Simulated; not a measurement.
According to r²SCAN (plane waves, PAW), PdRhN₂ in the trigonal phase (R-3m; Rh on 3b, Pd on 3a, N on 6c) relaxes to a = 2.962 Å, c = 18.316 Å. Rh has 6 nearest neighbours from 2.04 Å (octahedral); Pd has 2 nearest neighbours from 1.95 Å (linear). Its formation energy from the elements is 0.60 eV/atom, with no fitted shifts.

Electronic character: metallic (no gap). The magnetic state found is non-magnetic (starting moments vanished).

The bulk modulus is 200 GPa. Bader charges are Rh +1.25, Pd +0.49, N -0.87 e.

The start of the workflow was typed in or built on a structure type; neither database checked (COD, Materials Project) lists it. Whether it is the stable phase at ambient conditions was not checked. The cell was relaxed with r²SCAN under the symmetry of its start; its stability against distortions is not shown here. The workflow began spin-polarised and lost its moments. Its formation energy is positive at this level, so the cell may be metastable or incomplete. The references are the lowest solids computed at this level, not always the standard phases (solids in place of the gases). Scalar-relativistic: spin–orbit coupling is off unless named, which matters more the heavier the elements.

Potentials: the later of the program's two PAW sets.
